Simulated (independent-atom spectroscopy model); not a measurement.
Calculated: angle-resolved photoelectron peak ratio of a uniform film on a substrate, with effective attenuation lengths from TPP-2M inelastic mean free paths (nominal band gaps) corrected for elastic scattering by the single-scattering albedo, Dirac-Hartree-Slater cross sections, magic-angle geometry in the dipole approximation. Angles are from the surface normal. Film LiF (2.61 g/cm³) on Al₂O₃ (3.95 g/cm³), photon energy 1486.7 eV, peaks F 1s (film) and O 1s (substrate).

Attenuation lengths: 2.95 nm for the film peak in the film, 3.42 nm for the substrate peak in the film and 2.06 nm in the substrate.

Question: The model is R = R∞·[1 − exp(−d/(L_f cos θ))]/exp(−d/(L_s cos θ)), with L_f and L_s the lengths of the film and substrate peaks in the film, and R∞ = 1.886 the ratio of the two bulk signals. How thick is the film?

```
emission angle (°)  film/substrate ratio
                 0                 0.348
                10                 0.354
                20                 0.372
                30                 0.406
                40                 0.463
                45                 0.505
                50                 0.561
                55                 0.637
```

Answer: d = 0.51 nm. At normal emission 1 − exp(−d/L_f) = 0.159 and exp(−d/L_s) = 0.862, which gives R ≈ 0.348.
